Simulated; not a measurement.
Cs2KCoF6 in space group Fm-3m (No. 225; K on 4b, Cs on 8c, Co on 4a, F on 24e) at seven volumes, r²SCAN (plane waves, PAW), atoms relaxed at each in a fixed cubic cell, without spin polarisation (closed-shell, low-spin cobalt). One row is withheld.

| V (Å³/atom) | P (GPa) | gap on the k-mesh (eV) |
|---|---|---|
| 15.890 | 5.25 | 2.73 |
| 16.414 | ? | ? |
| 16.938 | 1.42 | 2.66 |
| 17.461 | 0.00 | 2.64 |
| 17.985 | -1.16 | 2.61 |
| 18.509 | -2.11 | 2.59 |
| 19.033 | -2.87 | 2.57 |

Fit the shown pressures and predict the withheld one.

Third-order Birch–Murnaghan: P = (3/2)B₀(x^(7/2) − x^(5/2))[1 + (3/4)(B′ − 4)(x − 1)] with x = (V₀/V)^(2/3). Least squares on the six rows gives V₀ = 17.461 Å³/atom, B₀ = 42.63 GPa, B′ = 5.68. At V = 16.414, x = 1.0421 and P = 3.14 GPa. The run itself gave 3.16 GPa.

Do the same for the gap.

A parabola in y = ln(V/V₀) gives E_g = 2.64 + (-0.9)y + (1)y² eV; at y = -0.0618 the unrounded fit gives 2.69 eV. The run gave 2.69 eV.

The workflow started from a Materials Project entry (that database holds measured and hypothetical structures alike); the Crystallography Open Database copy checked does not list it. Whether it is the stable phase at ambient conditions was not checked. The cell was relaxed with r²SCAN under the symmetry of its start; its stability against distortions is not shown here. No spin polarisation was allowed, which forces cobalt(III) into the closed-shell low-spin state. In a fluoride octahedron it is high-spin, so the volume, stiffness and gap here belong to the low-spin state and not to the real magnetic ground state. No Hubbard U is applied. Spin–orbit coupling is left out wherever it is not named.

Potentials: the later of the program's two PAW sets.
